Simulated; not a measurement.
MoF3:
```
MoF3
1.0
    2.71726     1.56881     4.72909
   -2.71726     1.56881     4.72909
    0.00000    -3.13762     4.72909
Mo F
2 6
Cartesian
  0.00000   0.00000   7.09364
  0.00000   0.00000   0.00000
  1.61626  -0.33820   8.27589
 -1.61626   0.33820   5.91139
 -1.10102  -1.23062   8.27589
  1.10102   1.23062   5.91139
 -0.51524   1.56883   8.27589
  0.51524  -1.56883   5.91139
```
The run started spin-polarised and ended antiferromagnetic, with the moments of the two Mo atoms opposite.

x, y and z are the axes in which the lattice vectors are written.

**Question.** Give the high-frequency dielectric tensor and the Born effective charge tensors of the independent atoms from DFPT, DFT-PBEsol with PAW potentials.

**Answer.** 
ε∞:
```
4.32  0.00  0.00
0.00  4.32  0.00
0.00  0.00  4.63
```
Z* of atom 1 (Mo), rows: field, columns: displacement, in e:
```
 3.65   0.50   0.00
-0.50   3.65   0.00
 0.00   0.00   3.95
```
Z* of atom 3 (F), rows: field, columns: displacement, in e:
```
-1.59   0.65  -1.05
 0.65  -0.84   0.61
-1.02   0.59  -1.32
```

Static charges for comparison (Bader): Mo1 +2.07, F3 -0.69 e. Born charges measure polarisation by displacement and can exceed these by far.

Space group R-3c. The workflow started from a Materials Project entry (that database holds measured and hypothetical structures alike); the Crystallography Open Database files this formula in space group No. 167, but the cells were not matched. Whether it is the stable phase at ambient conditions was not checked. The cell was relaxed with PBEsol under the symmetry of its start, as lowered by the spin order; whether a distortion lowers the energy is not shown. Spin order of the final state: antiferromagnetic, chosen from 5 collinear starts compared on coarse meshes (ties went to the first, and starts can fall back to one state), not a proven ground state. No Hubbard U is applied. Scalar-relativistic: spin–orbit coupling is off unless named, which matters more the heavier the elements.

Potentials: the later of the program's two PAW sets.
